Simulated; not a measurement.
Relaxed candidate structures of Ge:

A. P6₃/mmc (No. 194), hP4; a = 3.809 Å, b = 3.809 Å, c = 6.223 Å, α = 90.00°, β = 90.00°, γ = 120.00°; Ge 2a (0.000, 0.000, 0.000); Ge 2d (0.667, 0.333, 0.250)

B. P4₃2₁2 (No. 96), tP12; a = b = 5.9290 Å, c = 6.9542 Å, α = β = γ = 90.00°; Ge 4a (0.088, 0.088, 0.000); Ge 8b (0.172, 0.369, 0.258)

C. Fd-3m, origin choice 1 (No. 227), cF8, diamond type; a = 5.676 Å, b = 5.676 Å, c = 5.676 Å, α = 90.00°, β = 90.00°, γ = 90.00°; Ge 8b (0.500, 0.500, 0.500)

**Question.** Put the candidates in order of energy per atom, lowest first, for PBEsol (plane waves to 420 eV, PAW, scalar-relativistic).

**Answer.** C (reference, the lowest among the structures calculated here), B (+0.11 eV/atom), A (+0.22 eV/atom)

**Question.** Give each candidate's band gap in PBEsol.

**Answer.** No gap: A, C. B: 0.45 eV (no spin-orbit coupling). For C this is a failure of PBEsol, which underestimates gaps: real diamond-type germanium is a semiconductor.

 1 generated cell of layers, chains or molecules, poorly bound without dispersion, is left out. Each run could gain symmetry but not lose that of its start, so entries can be saddle points. From databases, or of a type measured for this composition: P4₃2₁2, tP12; Fd-3m, cF8, diamond type; the others are generated cells (placed on structure types, drawn at random, substituted or restacked) that were not matched to a known phase here. Static energies at zero pressure. Each cell has its own k-point mesh; energy differences are given only to the digits this allows. No spin polarisation in the result. Gaps of cells over 8 atoms come from the SCF mesh and high-symmetry points alone.
